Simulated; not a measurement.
The relaxed structure here is a generated cell of PtS2: the first start was made by placing the elements on the sites of a structure type, and the end was not matched to a known phase here, so it may be hypothetical. Known forms of PtS2 include space group No. 164.

The end point of a relaxation of PtS2. Space group I4/mcm (No. 140). Method: r2SCAN (plane waves to 500 eV, PAW, scalar-relativistic).

```cif
data_Pt4S8
_chemical_formula_sum 'S8 Pt4'
_space_group_name_H-M_alt 'I4/mcm'
_space_group_IT_number 140
_space_group_name_Hall '-I 4 2c'
_cell_length_a 5.61334
_cell_length_b 5.61334
_cell_length_c 6.30890
_cell_angle_alpha 90.000
_cell_angle_beta 90.000
_cell_angle_gamma 90.000
loop_
_atom_site_label
_atom_site_type_symbol
_atom_site_symmetry_multiplicity
_atom_site_Wyckoff_symbol
_atom_site_fract_x
_atom_site_fract_y
_atom_site_fract_z
_atom_site_occupancy
S1 S 8 h 0.12783 0.37217 0.00000 1
Pt1 Pt 4 a 0.00000 0.00000 0.25000 1
```
(The calculation used a cell of 6 atoms; values per cell refer to that cell.)

For PtS2, the volume per atom comes out as 16.57 Å³ and the density comes out as 8.66 g/cm³. The band gap is no gap (metallic) and the density of states at the Fermi level is about 0.69 states/eV/atom (0.05 eV Fermi–Dirac broadening, 12×12×12 k-mesh). The shortest distances is S–S 2.03 Å; Pt–S 2.71 Å; Pt–Pt 3.15 Å and the k-mesh is 12×12×12.

Band energies at high-symmetry points (eV from the Fermi level; labels of this space group; no spin-orbit coupling), from −5 eV up to 3.6 eV:

```json
[
 {"point": "Γ", "energies": "-4.48 -3.71 -3.67 -3.43 -3.43 -3.12 -1.96 -1.92 -1.92 -1.60 -0.92 -0.92 -0.83 -0.42 1.32 2.13 2.99"},
 {"point": "X", "energies": "-4.18 -3.58 -3.40 -2.74 -2.42 -2.08 -1.91 -0.80 -0.75 -0.32 -0.23 0.47 2.49 2.72 3.07"},
 {"point": "P", "energies": "-4.51 -4.51 -4.10 -4.10 -2.25 -2.25 -1.63 -1.63 -1.02 -1.02 -0.83 -0.83 0.44 0.44 3.38 3.38"},
 {"point": "N", "energies": "-4.87 -4.87 -4.15 -4.15 -3.90 -3.90 -2.11 -2.11 -1.76 -1.76 -1.14 -1.14 -0.41 -0.41 0.25 0.25 2.59 2.59"},
 {"point": "M", "energies": "-4.44 -3.33 -3.33 -2.60 -2.52 -2.39 -2.31 -0.90 -0.78 -0.70 -0.70 0.27 0.27 0.59 3.41 3.41"},
 {"point": "S", "energies": "-4.43 -3.37 -3.35 -2.61 -2.57 -2.40 -2.28 -0.89 -0.86 -0.83 -0.67 0.22 0.26 0.83 3.22 3.33"},
 {"point": "S0", "energies": "-4.43 -3.37 -3.35 -2.61 -2.57 -2.40 -2.28 -0.89 -0.86 -0.83 -0.67 0.22 0.26 0.83 3.22 3.33"},
 {"point": "R", "energies": "-4.42 -3.44 -3.33 -2.62 -2.61 -2.41 -2.26 -1.16 -0.93 -0.79 -0.50 0.09 0.35 1.01 2.90 3.47"}
]
```

The relaxed cell holds bonded S–S pairs (2.03 Å). The run was not spin-polarised, so a magnetic state was not tested.

The run could not lose the symmetry of its start: the end is stationary, and may be a saddle point rather than a minimum.
